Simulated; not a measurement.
NaCl:
```yaml
crystal:
  lattice:
    - [6.68037, 0.00000, 0.00000]
    - [-3.34019, 5.78537, 0.00000]
    - [0.00000, 0.00000, 6.98529]
  atoms:
    - { symbol: Na, position: [0.00000, 0.66673, 0.50000] }
    - { symbol: Na, position: [0.66673, 0.00000, 0.50000] }
    - { symbol: Na, position: [0.33327, 0.33327, 0.50000] }
    - { symbol: Na, position: [0.00000, 0.33341, 0.00000] }
    - { symbol: Na, position: [0.33341, 0.00000, 0.00000] }
    - { symbol: Na, position: [0.66659, 0.66659, 0.00000] }
    - { symbol: Cl, position: [0.66667, 0.33333, 0.25003] }
    - { symbol: Cl, position: [0.66667, 0.33333, 0.74997] }
    - { symbol: Cl, position: [0.33333, 0.66667, 0.25003] }
    - { symbol: Cl, position: [0.33333, 0.66667, 0.74997] }
    - { symbol: Cl, position: [0.00000, 0.00000, 0.75005] }
    - { symbol: Cl, position: [0.00000, 0.00000, 0.24995] }
```

x, y and z are the axes in which the lattice vectors are written.

### Question
Give the high-frequency dielectric tensor and the Born effective charge tensors of the independent atoms from DFPT, plane-wave PAW PBEsol.

### Answer

ε∞:
```
2.53  0.00  0.00
0.00  2.53  0.00
0.00  0.00  2.59
```
Z* of atom 1 (Na), rows: field, columns: displacement, in e:
```
1.08  0.00  0.00
0.00  1.08  0.00
0.00  0.00  1.17
```
Z* of atom 7 (Cl), rows: field, columns: displacement, in e:
```
-1.08   0.00   0.00
 0.00  -1.08   0.00
 0.00   0.00  -1.17
```

Space group P6_3/mmc (NiAs type). The first step of the workflow began from a Materials Project structure, measured or hypothetical; the Crystallography Open Database copy checked does not list it. It is not the phase usual at ambient conditions (space group No. 225). Symmetry was held in the PBEsol relaxation; its stability against distortions is not shown here.

Potentials: the earlier of the program's two PAW sets. The files were generated under PBE; for other functionals the program regenerates the frozen cores, and for LDA and PBEsol the local potential too.
